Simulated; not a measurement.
## B4C3 and its competing phases

Theory: DFT PBE, scalar-relativistic, plane waves, PAW. Settings: cutoff 420 eV, Γ-centred meshes spaced at most about 0.3 Å⁻¹ (2π included), Gaussian smearing. No spin polarisation.

Energies over the elements count from the elements' standard structures at the same level, with no fitted energy shifts.

Temperature and zero-point effects are left out. The reference form of C is held partly by dispersion forces, which this level lacks.

The competitors are the elements and 3 reference phases of this chemical system (from databases or known types: B13C2, B4C, B6C), relaxed at the same level; other known phases may be missing.

The candidate was reached from: 3-, 4-connected net.

```cif
data_structure
_symmetry_space_group_name_H-M 'P 1'
_symmetry_Int_Tables_number 1
_cell_length_a 6.8272
_cell_length_b 6.8272
_cell_length_c 2.7334
_cell_angle_alpha 90.000
_cell_angle_beta 90.000
_cell_angle_gamma 120.000
_cell_volume 110.34
loop_
_atom_site_label
_atom_site_type_symbol
_atom_site_fract_x
_atom_site_fract_y
_atom_site_fract_z
_atom_site_occupancy
B1 B 0.66667 0.33333 0.75000 1
B2 B 0.33333 0.66667 0.25000 1
B3 B 0.67512 0.98228 0.75000 1
B4 B 0.69285 0.67512 0.25000 1
B5 B 0.98228 0.30715 0.25000 1
B6 B 0.01772 0.69285 0.75000 1
B7 B 0.32488 0.01772 0.25000 1
B8 B 0.30715 0.32488 0.75000 1
C1 C 0.84876 0.24960 0.75000 1
C2 C 0.59915 0.84876 0.25000 1
C3 C 0.24960 0.40085 0.25000 1
C4 C 0.75040 0.59915 0.75000 1
C5 C 0.40085 0.15124 0.75000 1
C6 C 0.15124 0.75040 0.25000 1
```

Question: Is it stable, and against what?

Answer: Not stable. Its formation energy is 0.132 eV/atom. The lowest competing mixture at this composition is this:

```
phase  space group             source  share of atoms  ΔE_f (eV/atom)
    C            -            element          0.2857         -0.0002
  B4C   Cm (No. 8)  Materials Project          0.7143          -0.100
```

The lowest database cell of C (-0.0002) lies slightly below the reference, hence the non-zero entry.

The mixture lies at -0.071 eV/atom, and the candidate lies 0.20 eV/atom above it. The candidate matches no cell in the subsets of the Crystallography Open Database and the Materials Project at hand. The margin is far too high for a likely synthesis.
